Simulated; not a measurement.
**Electric field gradients in KMgH₅Se₂O₁₀**

The cell is a computed structure from the Materials Project (it need not be an observed phase), atoms as given.

```yaml
crystal:
  lattice:
    - [4.78320, 0.00000, 0.00000]
    - [-0.87104, 5.99502, 0.00000]
    - [-1.16512, -2.24511, 8.36931]
  atoms:
    - { symbol: K, position: [0.99962, 0.00363, 0.49385] }
    - { symbol: Mg, position: [0.00126, 0.00612, 0.00458] }
    - { symbol: H, position: [0.91670, 0.32299, 0.84127] }
    - { symbol: H, position: [0.07375, 0.67175, 0.15930] }
    - { symbol: H, position: [0.62197, 0.26090, 0.90271] }
    - { symbol: H, position: [0.37974, 0.74221, 0.11050] }
    - { symbol: H, position: [0.48491, 0.52880, 0.51167] }
    - { symbol: Se, position: [0.36660, 0.67912, 0.76290] }
    - { symbol: Se, position: [0.62240, 0.32244, 0.24449] }
    - { symbol: O, position: [0.47472, 0.69864, 0.58304] }
    - { symbol: O, position: [0.50450, 0.30719, 0.41625] }
    - { symbol: O, position: [0.79661, 0.20472, 0.87727] }
    - { symbol: O, position: [0.19463, 0.78876, 0.12153] }
    - { symbol: O, position: [0.17999, 0.41617, 0.73209] }
    - { symbol: O, position: [0.81805, 0.58246, 0.26972] }
    - { symbol: O, position: [0.17930, 0.89115, 0.79596] }
    - { symbol: O, position: [0.81310, 0.11076, 0.20608] }
    - { symbol: O, position: [0.65128, 0.71915, 0.90430] }
    - { symbol: O, position: [0.35188, 0.27902, 0.09148] }
```

Sites (sets of like atoms) are named by element and the number of their first atom in this list.

Method: Kohn–Sham DFT, r2SCAN, plane waves and PAW, scalar-relativistic, 500 eV cutoff, Γ-centred 5×4×3 k-points, Fermi–Dirac smearing 0.02 eV.

C_Q = eQV_zz/h, which is 24.18 MHz for Q = 1 b and V_zz = 10²¹ V/m²; η = (V_xx − V_yy)/V_zz. ν_Q = 3|C_Q|/[2I(2I − 1)].

41K: I = 3/2, Q = 73.40 mb; ²⁵Mg: I = 5/2, Q = 199.4 mb; H-2: I = 1, Q = 2.858 mb; 17O: I = 5/2, Q = -25.58 mb. Q values from Pyykkö, Mol. Phys. 116, 1328 (2018).

(1) Which values are expected at the nuclei?

Answers

(1) 

```csv
site,atoms (order as listed),first shell,C_Q (MHz),η,ν_Q (MHz)
K,1,8 O at 2.77–3.30 Å; also 2 O at 3.51–3.60 Å,3.66,0.46,1.83
Mg,2,6 O at 2.08–2.16 Å,2.53,0.90,0.379
H3,3,1 O at 0.99 Å; also 1 O at 1.78 Å,0.222,0.13,0.333
H4,4,1 O at 0.99 Å; also 1 O at 1.76 Å,0.209,0.14,0.313
H5,5,1 O at 0.98 Å; also 1 O at 2.22 Å,0.256,0.11,0.384
H6,6,1 O at 0.98 Å; also 1 O at 2.35 Å,0.263,0.11,0.395
H7,7,1 O at 1.08 Å; also 1 O at 1.43 Å,0.075,0.43,0.113
O10,10,"1 H at 1.08 Å, 1 Se at 1.74 Å, angle 110°; also 2 K at 3.19–3.26 Å",-10.1,0.72,1.51
O11,11,"1 Se at 1.69 Å; also 1 H at 1.43 Å, 2 K at 3.07–3.30 Å",-11.2,0.23,1.67
O12,12,"2 H at 0.98–0.99 Å, 1 Mg at 2.08 Å",9.03,0.77,1.36
O13,13,"2 H at 0.98–0.99 Å, 1 Mg at 2.09 Å",9.16,0.76,1.37
O14,14,"1 Se at 1.65 Å; also 1 H at 1.78 Å, 1 K at 2.79 Å",-11.7,0.14,1.76
O15,15,"1 Se at 1.66 Å; also 1 H at 1.76 Å, 1 K at 2.77 Å",-11.5,0.10,1.72
O16,16,"1 Se at 1.66 Å, 1 Mg at 2.13 Å, angle 126°; also 1 K at 2.93 Å",-11.6,0.12,1.74
O17,17,"1 Se at 1.67 Å, 1 Mg at 2.09 Å, angle 128°; also 1 K at 2.81 Å",-11.2,0.10,1.68
O18,18,"1 Se at 1.66 Å, 1 Mg at 2.16 Å, angle 132°",-11.5,0.04,1.73
O19,19,"1 Se at 1.68 Å, 1 Mg at 2.10 Å, angle 130°",-11.2,0.06,1.68
```

At H3, H4, H5, H6 and H7 V_zz points along its bond to O (within 3°) in each case. At O16, O17, O18 and O19 V_zz points along the shorter of its two bonds, to Se (within 2°) in each case. At O11, O14 and O15 V_zz points along its bond to Se (within 3°) in each case.

Se has no stable isotope with a ground-state quadrupole moment in the table, so these sites are left out.

At this cell the r2SCAN pressure is -5 GPa, so with r2SCAN the cell would shrink if it were relaxed. The entry's cell may itself be off. The largest force is 1.1 eV/Å, so the atoms aren't at the calculated equilibrium and relaxing them would move these values. The lattice is static: at room temperature water may turn and average the couplings of its hydrogen.

The run behind this (19 atoms in its input) needed 3.2 min (wall time) on one thread of Arm Neoverse V1. Launch command: `dft run input.yaml --threads 1 --pin off --max-ram 2560MiB --backend cpu --events-out ev --progress --plain --runs-dir out`. The host was shared, so the time is rough. The program was a development build.
